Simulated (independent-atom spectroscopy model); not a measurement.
Simulated for a thin foil from relativistic binary-encounter-Bethe cross sections with tabulated yields, Coster-Kronig feeding and branching; no absorption or detector response. Only a fixed set of main lines is modelled (Kα, Kβ; from Sc Lℓ, Lη, Lα, Lβ1-4,6,15, Lγ1-3; from Gd Mα and Mβ, which are rough), and Siegbahn partners within 80 eV are merged at their weighted mean. Lines under 0.5 % are left out. Conditions: 100 keV beam, spectrum up to 10 keV.

Q: Every element of the compound shows at least one peak. Which elements are present, and in what ratio?

```csv
energy (keV),relative intensity
0.677,100.0
2.422,89.5
2.525,45.5
9.419,2.4
```

In this model the signal per atom, relative to the largest, is 0.373 for the peak at 0.677, 1.00 for the peak at 2.422.

A: BiF₃. Assignments: 0.677 F Kα1,2, 2.422 Bi Mα1,2, 2.525 Bi Mβ, 9.419 Bi Lℓ. Intensity over signal per atom gives F 100.0/0.373 ≈ 270, Bi 89.5/1.00 ≈ 89, in the ratio 3 : 1.
